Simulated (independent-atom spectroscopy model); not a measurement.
## In₂Ge₂O₇: electron backscattering and penetration

Material: In₂Ge₂O₇, density 5.858 g/cm³ (from a cell in the Crystallography Open Database). Monte Carlo simulation with 6000 electron tracks, free-atom Dirac elastic cross sections and the Joy-Luo stopping power; no straggling, secondaries or channelling.

Input settings:

```yaml
task: "sem"
elements: ["In", "Ge", "O"]
counts: [2, 2, 7]
density: 5.858   # g/cm^3
beam_energy: [5, 25, 50]   # keV
tilt: 0   # deg
```

Beam tilt 0° from the normal.

```tsv
beam (keV)	backscatter coefficient	mean exit energy / beam energy	depth holding 99 % of tracks (nm)	median deposition depth (nm)	radius holding 90 % of exits (nm)
5	0.30	0.69	170	53	88
25	0.31	0.69	2300	710	1300
50	0.32	0.69	7200	2300	4100
```

Run: 2.0 s of CPU time on 1 thread of Intel(R) Xeon(R) Processor @ 2.60GHz (shared host), peak memory 0.87 GiB.
